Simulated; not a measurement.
AlN in space group Pm-3n (No. 223; Al on 6c, N on 6d) at seven volumes, PBE in a plane-wave PAW code, scaled uniformly. One row is withheld.

| V (Å³/atom) | P (GPa) | gap on the k-mesh (eV) |
|---|---|---|
| 11.759 | 17.65 | 2.83 |
| 12.147 | 10.88 | 2.77 |
| 12.534 | 5.05 | 2.71 |
| 12.922 | 0.01 | 2.64 |
| 13.310 | -4.34 | 2.56 |
| 13.697 | ? | ? |
| 14.085 | -11.33 | 2.40 |

Problem. Fit the shown pressures and predict the withheld one.

Solution. P = (3/2)B₀(x^(7/2) − x^(5/2))[1 + (3/4)(B′ − 4)(x − 1)] with x = (V₀/V)^(2/3). Least squares on the six rows gives V₀ = 12.923 Å³/atom, B₀ = 156 GPa, B′ = 3.89. At V = 13.697, x = 0.9620 and P = -8.10 GPa. The run itself gave -8.09 GPa.

Problem. Do the same for the gap.

Solution. A parabola in y = ln(V/V₀) gives E_g = 2.64 + (-2.4)y + (-4)y² eV; at y = 0.0582 that is 2.48 eV. The run gave 2.48 eV.

The start of the workflow was typed in or built on a structure type; neither database checked (COD, Materials Project) lists it. It is not the phase usual at ambient conditions (wurtzite, space group No. 186). The cell was relaxed with PBE under the symmetry of its start; whether a distortion lowers the energy is not shown.

Potentials: the later of the program's two PAW sets.
